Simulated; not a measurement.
Here is the system:

Ge$_{3}$N$_{4}$:
```cif
data_Ge6N8
_chemical_formula_sum 'Ge6 N8'
_space_group_name_H-M_alt 'P 1'
_space_group_IT_number 1
_cell_length_a 8.05663
_cell_length_b 8.05663
_cell_length_c 3.08459
_cell_angle_alpha 90.000
_cell_angle_beta 90.000
_cell_angle_gamma 120.000
loop_
_space_group_symop_operation_xyz
  'x, y, z'
loop_
_atom_site_label
_atom_site_type_symbol
_atom_site_fract_x
_atom_site_fract_y
_atom_site_fract_z
_atom_site_occupancy
Ge1 Ge 0.16942 0.76283 0.25000 1
Ge2 Ge 0.23717 0.40660 0.25000 1
Ge3 Ge 0.59340 0.83058 0.25000 1
Ge4 Ge 0.83058 0.23717 0.75000 1
Ge5 Ge 0.76283 0.59340 0.75000 1
Ge6 Ge 0.40660 0.16942 0.75000 1
N1 N 0.33037 0.02579 0.25000 1
N2 N 0.97421 0.30458 0.25000 1
N3 N 0.69542 0.66963 0.25000 1
N4 N 0.66963 0.97421 0.75000 1
N5 N 0.02579 0.69542 0.75000 1
N6 N 0.30458 0.33037 0.75000 1
N7 N 0.33333 0.66667 0.25000 1
N8 N 0.66667 0.33333 0.75000 1
```

This is the PBEsol-relaxed structure.

Task: All from PBEsol in a plane-wave PAW code, unless another level is named. Give the Bader charges.

Result: Ge +2.07, N -1.56 to -1.54 e.

Space group P6_3/m. Symmetry was held in the PBEsol relaxation.

Potentials: the later of the program's two PAW sets.
